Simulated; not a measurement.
MnGe:
```yaml
crystal:
  lattice:
    - [-1.70132, 1.70136, 5.02450]
    - [1.70132, -1.70136, 5.02450]
    - [1.70132, 1.70136, -5.02450]
  atoms:
    - { symbol: Mn, position: [0.76065, 0.76065, 0.00000] }
    - { symbol: Mn, position: [0.01064, 0.51064, 0.50000] }
    - { symbol: Ge, position: [0.32336, 0.32336, 0.00000] }
    - { symbol: Ge, position: [0.57336, 0.07336, 0.50000] }
```
The run is spin-polarised.

This is the PBE-relaxed structure.

All from DFT-PBE with PAW potentials, unless another level is named. Estimate the magnetic order.

antiferromagnetic.

Space group I4_1md. The cell is a constructed one: a structure type filled with these elements; neither database checked (COD, Materials Project) lists it. Whether it is the stable phase at ambient conditions was not checked. Symmetry was held in the PBE relaxation, as lowered by the spin order; its stability against distortions is not shown here. Magnetic state: antiferromagnetic, chosen from 2 collinear starts compared on coarse meshes (ties went to the first, and starts can fall back to one state), not a proven ground state.

Potentials: the later of the program's two PAW sets.
